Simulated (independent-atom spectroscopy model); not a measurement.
CeGe₂Pt₂: ion backscattering

Material: CeGe₂Pt₂, density 11.727 g/cm³ (from a DFT-relaxed cell). Simulated ion backscattering from a thin film (Rutherford cross sections with L'Ecuyer screening, mean atomic weights, no energy loss or resonances); ideal resolution, and atoms about as light as the ion give no peak.

Conditions: 2 MeV ⁴He ions, scattering angle 150°.

```
energy (keV)  assignment  relative intensity  kinematic factor  cross section (b/sr)
        1628          Ge                16.9            0.8139                  1.51
        1798          Ce                27.8            0.8988                  4.94
        1853          Pt               100.0            0.9263                  8.90
```

Question: How do the shares of the listed intensity compare with the atomic fractions?

Answer: Pt: 69.1 % of the intensity, 40.0 % of the atoms; Ce: 19.2 % of the intensity, 20.0 % of the atoms; Ge: 11.7 % of the intensity, 40.0 % of the atoms. The Rutherford cross section grows roughly as Z².
